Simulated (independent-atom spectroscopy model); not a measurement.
X-ray reflectivity of Au / SiC

Calculated: specular X-ray reflectivity by Parratt recursion with Névot-Croce roughness and Henke factors; no beam divergence or background; θ is the grazing angle of incidence, not 2θ. Photon energy 8047.8 eV; layers from the top.

| layer | density (g/cm³) | thickness (nm) | roughness of its top (nm) |
| --- | --- | --- | --- |
| Au | 18.76 | 12.8 | 0.84 |
| SiC | 3.21 | substrate | 0.58 |

(θ (°), log₁₀ R): (0.100, -0.02), (0.150, -0.03), (0.200, -0.04), (0.250, -0.05), (0.300, -0.06), (0.350, -0.08), (0.400, -0.11), (0.450, -0.14), (0.500, -0.21), (0.550, -0.37), (0.600, -0.81), (0.650, -1.64), (0.700, -1.32), (0.750, -1.31), (0.800, -1.64), (0.850, -2.43), (0.900, -2.93), (0.950, -2.26), (1.000, -2.13), (1.050, -2.29), (1.100, -2.73), (1.150, -3.83), (1.200, -3.74), (1.250, -3.08), (1.300, -2.95), (1.350, -3.07), (1.400, -3.42), (1.450, -4.17), (1.500, -4.71), (1.550, -3.97), (1.600, -3.75), (1.650, -3.79), (1.700, -4.02), (1.750, -4.46), (1.800, -5.01), (1.850, -4.84), (1.900, -4.58), (1.950, -4.53), (2.000, -4.64), (2.050, -4.91), (2.100, -5.26), (2.150, -5.46), (2.200, -5.37), (2.250, -5.30), (2.300, -5.34), (2.350, -5.49), (2.400, -5.72), (2.450, -5.95), (2.500, -6.05), (2.550, -6.05)

The reflectivity stays below one half from 0.55° on. Away from its ends the grid shows 6 minima deeper than 0.02 in log₁₀ R, and log₁₀ R is -6.1 at 2.55°.
